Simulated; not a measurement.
KF:
```xyz
2
Lattice="3.1765 0.0000 0.0000 0.0000 3.1765 0.0000 0.0000 0.0000 3.1765" Properties=species:S:1:pos:R:3 pbc="T T T"
K      0.0000     0.0000     0.0000
F      1.5882     1.5882     1.5882
```

x, y and z are the axes in which the lattice vectors are written.

Q: Give the high-frequency dielectric tensor and the Born effective charge tensors of the independent atoms from DFPT, PBEsol in a plane-wave PAW code.

A: 
ε∞:
```
2.22  0.00  0.00
0.00  2.22  0.00
0.00  0.00  2.22
```
Z* of atom 1 (K), rows: field, columns: displacement, in e:
```
1.18  0.00  0.00
0.00  1.18  0.00
0.00  0.00  1.18
```
Z* of atom 2 (F), rows: field, columns: displacement, in e:
```
-1.18   0.00   0.00
 0.00  -1.18   0.00
 0.00   0.00  -1.18
```

Space group Pm-3m (CsCl type). The first step of the workflow began from a Materials Project structure, measured or hypothetical; the Crystallography Open Database copy checked does not list it. It is not the phase usual at ambient conditions (space group No. 225). The cell was relaxed with PBEsol under the symmetry of its start; whether a distortion lowers the energy is not shown.

Potentials: the later of the program's two PAW sets.
